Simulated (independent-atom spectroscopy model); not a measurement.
Line intensities are computed for a thin foil, without absorption or detector efficiency. Only a fixed set of main lines is modelled (Kα, Kβ; from Sc Lℓ, Lη, Lα, Lβ1-4,6,15, Lγ1-3; from Gd Mα and Mβ, which are rough), and Siegbahn partners within 80 eV are merged at their weighted mean. Lines under 0.5 % are left out. Conditions: 80 keV beam, spectrum up to 40 keV.

Problem. Which composition gives this spectrum?

```tsv
energy (keV)	relative intensity
0.677	100.0
0.957	1.4
0.984	0.58
1.098	27.0
1.125	12.3
1.193	1.5
1.482	2.3
1.542	0.87
1.694	57.5
1.752	24.6
1.823	3.4
3.313	26.0
3.590	3.0
9.243	19.8
10.263	2.8
13.375	26.4
14.958	4.1
```

In this model the signal per atom, relative to the largest, is 0.579 for the peak at 0.677, 0.937 for the peak at 1.098, 1.00 for the peak at 1.694, 0.903 for the peak at 3.313.

A. K₂RbGaF₆
B. K₂Rb₂Ga₂F₇
C. K₂Rb₂Ga₃F₄
D. KRb₂GaF₆

Solution. D. Assignments: 0.677 F Kα1,2, 0.957 Ga Lℓ, 0.984 Ga Lη, 1.098 Ga Lα1,2, 1.125 Ga Lβ1, 1.193 Ga Lβ3,4, 1.482 Rb Lℓ, 1.542 Rb Lη, 1.694 Rb Lα1,2, 1.752 Rb Lβ1, 1.823 Rb Lβ3,4, 3.313 K Kα1,2, 3.590 K Kβ1,3, 9.243 Ga Kα1,2, 10.263 Ga Kβ1,3, 13.375 Rb Kα1,2, 14.958 Rb Kβ1,3. Intensity over signal per atom gives F 100.0/0.579 ≈ 170, Ga 27.0/0.937 ≈ 29, Rb 57.5/1.00 ≈ 58, K 26.0/0.903 ≈ 29, in the ratio 6 : 1 : 2 : 1.
